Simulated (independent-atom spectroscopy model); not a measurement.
Ion backscattering of Nd₅CoSi₂

Material: Nd₅CoSi₂, density 6.577 g/cm³ (from a DFT-relaxed cell). Calculated for a thin film: kinematic factor at the mean atomic weight, Rutherford cross section in the laboratory frame with L'Ecuyer screening, area = atoms × cross section. Energy loss, isotope splitting and nuclear resonances are left out, resolution is ideal, and atoms about as light as the ion give no peak.

Input settings:

```yaml
task: "rbs"
elements: ["Nd", "Co", "Si"]
counts: [5, 1, 2]
density: 6.577   # g/cm^3
ion: "He"
ion_energy: 2.0   # MeV
scattering_angle: 160   # deg
```

Conditions: 2 MeV ⁴He ions, scattering angle 160°.

```tsv
energy (keV)	assignment	relative intensity	kinematic factor	cross section (b/sr)
1146	Si	2.1	0.5731	0.259
1536	Co	4.1	0.7681	0.991
1796	Nd	100.0	0.8979	4.89
```

Q: How do the shares of the listed intensity compare with the atomic fractions?

A: Nd: 94.2 % of the intensity, 62.5 % of the atoms; Co: 3.8 % of the intensity, 12.5 % of the atoms; Si: 2.0 % of the intensity, 25.0 % of the atoms. The Rutherford cross section grows roughly as Z².
